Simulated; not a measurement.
Starting cell, MgSe (rock salt):

```
CELL_PARAMETERS angstrom
      0.00000     2.73611     2.73611
      2.73611     0.00000     2.73611
      2.73611     2.73611     0.00000
ATOMIC_POSITIONS crystal
  Se 0.00000 0.00000 0.00000
  Mg 0.50000 0.50000 0.50000
```

In this cell atom 1 (Se, nearest neighbour Mg at 2.736 Å; its periodic images, 3.9 Å or more away, move with it) is moved by s along Cartesian z, unit vector (0.000, 0.000, 1.000); all other atoms and the cell stay fixed.

Level of theory: r2SCAN (plane waves to 500 eV, PAW, scalar-relativistic). k mesh 8×8×8 (Γ-centred), Fermi-Dirac smearing 0.05 eV. Energies are smeared free energies. MgSe was relaxed with its symmetry unable to fall. ΔE is measured from the undisplaced structure.

Successive frames, forces in eV/Å:

```csv
frame,ΔE (eV/cell),F on Se1,F on Mg2
s = 0.110 Å,0.014,"(0.000, 0.000, -0.269)","(0.000, 0.000, 0.269)"
s = 0.000 Å,0.000,"(0.000, 0.000, 0.000)","(0.000, 0.000, 0.000)"
s = -0.110 Å,0.014,"(0.000, 0.000, 0.269)","(0.000, 0.000, -0.269)"
```

Task: What are the energy and the forces in the next frame, s = -0.220 Å?

Result: ΔE (eV/cell) = 0.063.

```
atom     Fx     Fy      Fz
----  -----  -----  ------
Se1   0.000  0.000   0.653
Mg2   0.000  0.000  -0.653
```

(A displaced cell: forces are minus the slopes of the energy, force constants its curvatures, and phonons follow from these.)
